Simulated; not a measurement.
MgSe (rock salt, Fm-3m), r²SCAN in a plane-wave PAW code: ε∞ = 5.76, cell volume 40.97 Å³. Infrared-active transverse modes:

| ω_TO (cm⁻¹) | oscillator strength S_xx (e²/amu) |
|---|---|
| 182.5 | 0.3148 |

### Question
Compute the static dielectric constant.

### Answer
Each mode adds (4.921e7/V) S/ω²: 11.35. So ε0 = 17.1.

### Question
What LO frequency does the Lyddane–Sachs–Teller relation give?

### Answer
ω_LO = ω_TO √(ε0/ε∞) = 315 cm⁻¹.

The r²SCAN relaxation kept the symmetry of its start; phonons on a q-mesh show no instability. Scalar-relativistic: spin–orbit coupling is off unless named, which matters more the heavier the elements.

Potentials: the later of the program's two PAW sets.
